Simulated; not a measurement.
Data:

C:
```cif
data_C3
_chemical_formula_sum 'C3'
_space_group_name_H-M_alt 'P 1'
_space_group_IT_number 1
_cell_length_a 2.59235
_cell_length_b 2.59235
_cell_length_c 2.78298
_cell_angle_alpha 90.000
_cell_angle_beta 90.000
_cell_angle_gamma 120.000
loop_
_space_group_symop_operation_xyz
  'x, y, z'
loop_
_atom_site_label
_atom_site_type_symbol
_atom_site_fract_x
_atom_site_fract_y
_atom_site_fract_z
_atom_site_occupancy
C1 C 0.50000 0.00000 0.00000 1
C2 C 0.00000 0.50000 0.66667 1
C3 C 0.50000 0.50000 0.33333 1
```

This is the PBEsol-relaxed structure.

### Question
All from PBEsol in a plane-wave PAW code, unless another level is named. Estimate the hole effective mass.

### Answer
0.50 mₑ (isotropic).

### Question
Give the HSE06 gap on the PBEsol cell.

### Answer
2.89 eV.

### Question
Predict the smallest direct gap on the standard path.

### Answer
4.52 eV.

### Question
Predict the band gap.

### Answer
1.77 eV (indirect).

### Question
Next, the electron effective mass?

### Answer
0.24, 0.35, 0.41 mₑ (principal values).

### Question
Next, the valence-band maximum?

### Answer
at A.

Space group P6_222. The start of the workflow was typed in or built on a structure type; neither database checked (COD, Materials Project) lists it. It is not the phase usual at ambient conditions (space group No. 194, 227). The PBEsol relaxation kept the symmetry of its start; phonons on a q-mesh show no instability.

Potentials: the earlier of the program's two PAW sets. The files were generated under PBE; for other functionals the program regenerates the frozen cores, and for LDA and PBEsol the local potential too.
